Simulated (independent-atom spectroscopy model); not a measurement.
## GdSi₂Rh₂: calculated X-ray and electron spectroscopy data

Density 8.46 g/cm³ (from a DFT-relaxed cell); formula mass 419 g/mol; mass fractions Gd 37.5 %, Si 13.4 %, Rh 49.1 %.

**X-ray fluorescence.** Simulated primary fluorescence of a thick homogeneous sample (Sherman equation, xraylib cascade cross sections); no secondary enhancement or detector response. Only a fixed set of main lines is modelled (Kα, Kβ; from Sc Lℓ, Lη, Lα, Lβ1-4,6,15, Lγ1-3; from Gd Mα and Mβ, which are rough), and Siegbahn partners within 80 eV are merged at their weighted mean. Lines under 1 keV or 0.3 % are left out.

Conditions: 17.479 keV photons, incidence 45°, take-off 45° from the surface.

| energy (keV) | assignment | relative intensity | depth (μm) |
| --- | --- | --- | --- |
| 1.185 | Gd Mα1,2 | 0.61 | 0.29 |
| 1.740 | Si Kα1,2 | 0.40 | 0.33 |
| 2.696 | Rh Lα1,2 | 5.7 | 0.75 |
| 2.834 | Rh Lβ1 | 2.3 | 0.84 |
| 2.906 | Rh Lβ3,4 | 1.3 | 0.89 |
| 3.001 | Rh Lβ2,15 | 0.49 | 0.96 |
| 5.362 | Gd Lℓ | 3.1 | 1.9 |
| 6.050 | Gd Lη | 1.7 | 2.5 |
| 6.054 | Gd Lα1,2 | 100.0 | 2.5 |
| 6.687 | Gd Lβ4 | 17.3 | 3.1 |
| 6.713 | Gd Lβ1 | 79.0 | 3.2 |
| 6.832 | Gd Lβ3 | 25.9 | 3.3 |
| 6.867 | Gd Lβ6 | 1.3 | 3.3 |
| 7.102 | Gd Lβ2,15 | 24.5 | 3.6 |
| 7.790 | Gd Lγ1 | 13.8 | 3.1 |
| 8.098 | Gd Lγ2,3 | 9.6 | 3.0 |

The depth is the 1/e sampling depth of each line in this geometry.

**Electron-excited X-ray lines.** Calculated thin-foil intensities (RBEB ionisation, xraylib yields and rates) for an ideal detector. Only a fixed set of main lines is modelled (Kα, Kβ; from Sc Lℓ, Lη, Lα, Lβ1-4,6,15, Lγ1-3; from Gd Mα and Mβ, which are rough), and Siegbahn partners within 80 eV are merged at their weighted mean. Lines under 0.5 % are left out.

Conditions: 120 keV beam, spectrum up to 20 keV.

```tsv
energy (keV)	assignment	relative intensity
1.185	Gd Mα1,2	26.5
1.217	Gd Mβ	10.6
1.740	Si Kα1,2	82.5
1.836	Si Kβ1,3	2.3
2.377	Rh Lℓ	3.7
2.519	Rh Lη	1.1
2.696	Rh Lα1,2	100.0
2.834	Rh Lβ1	36.3
2.906	Rh Lβ3,4	8.4
2.923	Rh Lβ6	0.69
3.001	Rh Lβ2,15	6.7
3.144	Rh Lγ1	2.5
3.364	Rh Lγ2,3	1.4
5.362	Gd Lℓ	1.8
6.050	Gd Lη	0.51
6.054	Gd Lα1,2	42.4
6.687	Gd Lβ4	3.6
6.713	Gd Lβ1	18.9
6.832	Gd Lβ3	5.2
7.102	Gd Lβ2,15	7.2
7.790	Gd Lγ1	3.3
8.098	Gd Lγ2,3	2.1
```

**Photoelectron survey.** Peak areas are calculated for a homogeneous solid (computed cross sections, dipole angular factors, TPP-2M paths, tabulated binding energies of the elements, no chemical shifts). The TPP-2M gap parameter is set to 0, which shortens the paths if the solid is an insulator. Listed are full shells bound by more than 14 eV, with kinetic energy above 150 eV and area above 1 % of the strongest (a doublet is listed only if both partners pass the cuts on binding and kinetic energy, and then whole if its stronger partner passes 1 %); Auger lines and the 2s levels of N, O and F are left out, and shallow levels are bands in real solids.

Conditions: photon energy 1486.7 eV, 90° between source and analyser.

Peaks as binding energy (eV) (assignment, relative intensity): 20.0 (Gd 5p, 6.6), 36.0 (Gd 5s, 2.3), 47.3 (Rh 4p3/2, 17.8), 50.5 (Rh 4p1/2, 9.1), 81.4 (Rh 4s, 9.0), 99.2 (Si 2p3/2, 7.1), 99.8 (Si 2p1/2, 3.6), 142.6 (Gd 4d, 70.9), 149.7 (Si 2s, 14.7), 271.0 (Gd 4p3/2, 26.0), 286.0 (Gd 4p1/2, 11.7), 307.2 (Rh 3d5/2, 100.0), 311.9 (Rh 3d3/2, 69.1), 378.6 (Gd 4s, 10.0), 496.5 (Rh 3p3/2, 83.6), 521.3 (Rh 3p1/2, 41.2), 628.1 (Rh 3s, 30.5), 1189.6 (Gd 3d5/2, 97.1), 1221.9 (Gd 3d3/2, 61.5).
